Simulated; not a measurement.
Starting cell, SiSe$_{2}$ (SiS2 type, space group Ibam):

```xyz
6
Lattice="-3.1507 4.6508 2.9278 3.1507 -4.6508 2.9278 3.1507 4.6508 -2.9278" Properties=species:S:1:pos:R:3 pbc="T T T"
Se     1.8579     3.4575     2.9278
Se     1.2928    -1.1933     2.9278
Se     1.8579     5.8441     0.0000
Se     1.2928     1.1933     0.0000
Si     0.0000     0.0000     4.3917
Si     0.0000     0.0000     1.4639
```

In this cell atom 2 (Se, nearest neighbour Si at 2.289 Å; its periodic images, the nearest 5.86 Å away, move with it) is moved by s along Cartesian [110], unit vector (0.707, 0.707, 0.000); all other atoms and the cell stay fixed.

Calculation: PBEsol (plane waves to 420 eV, PAW, scalar-relativistic). k mesh 6×6×6 (Γ-centred), Fermi-Dirac smearing 0.05 eV. Energies are smeared free energies. Stress and pressure are positive under compression. F⊥ is the part of the force across the line. SiSe2 was relaxed with its symmetry unable to fall. The zero of ΔE is the undisplaced structure.

```csv
s (Å),P (GPa),|F⊥| (eV/Å),ΔE (meV/cell)
-0.230,0.05,0.080,39.0
-0.184,0.06,0.033,24.8
-0.138,0.06,0.001,___
-0.092,0.05,0.016,6.2
-0.046,0.03,0.016,1.6
0.000,0.01,0.001,0.0
0.046,-0.03,0.030,1.5
0.092,-0.08,___,6.3
0.138,-0.14,0.138,14.4
0.184,-0.21,0.213,26.1
0.230,-0.29,0.300,41.7
```

Task: Some entries are withheld; supply them.

Result: 
- -0.138, ΔE (meV/cell): 13.9
- 0.092, |F⊥| (eV/Å): 0.077

(For displaced atoms, the force is minus the slope of the energy, and its curvature is a force constant, which sets phonon frequencies.)
